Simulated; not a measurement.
**BaTlH3: balancing the decomposition**

Theory: DFT PBE, scalar-relativistic, plane waves, PAW. All cells share a 420 eV cutoff and Γ-centred k meshes spaced at most about 0.3 Å⁻¹ (about 0.25 or finer for metals, 2π included). No spin polarisation.

The zero of energy is the elements' standard structures at the same level (H₂ as a molecule); no fitted shifts are applied.

Temperature and zero-point effects are left out. These runs have no spin–orbit coupling, which can matter for Tl. With hydrogen, zero-point motion can shift formation energies by some tens of meV/atom.

A trial structure of BaTlH3 (reached from: NaNbO3 type (Pm-3m); relaxed: space group Pm-3m (No. 221), a = 4.500 Å) has a formation energy of 0.061 eV/atom. At its composition the lowest mixture among the elements and 3 reference phases computed alike (others may be missing) consists of these:

```csv
phase,source,ΔE_f (eV/atom)
Tl (solid),element,-0.001
H2 (gas),element,0.000
BaH2 (Pnma),Materials Project,-0.511
```

The lowest database cell of Tl (-0.001) lies slightly below the reference, hence the non-zero entry.

Problem. Write the balanced decomposition and find its energy per atom, per formula unit and per mole of formula units.

Solution. Balancing Ba, Tl and H gives 2 BaTlH3 → 2 Tl + H2 + 2 BaH2. The left side holds 10 atoms, and the products take 2/10 (Tl), 2/10 (H2) and 6/10 (BaH2) of them. The mixture therefore lies at 2/10 × (-0.001) + 2/10 × (0.000) + 6/10 × (-0.511) = -0.307 eV/atom. The reaction energy is -0.307 − (0.061) = -0.368 eV/atom. Times 5 atoms that is -1.840 eV per BaTlH3, and times 96.485 it is -178 kJ per mole of BaTlH3. Decomposition is downhill, so the trial structure is unstable against this mixture. Entropy of the gas would favour the products further at finite temperature.
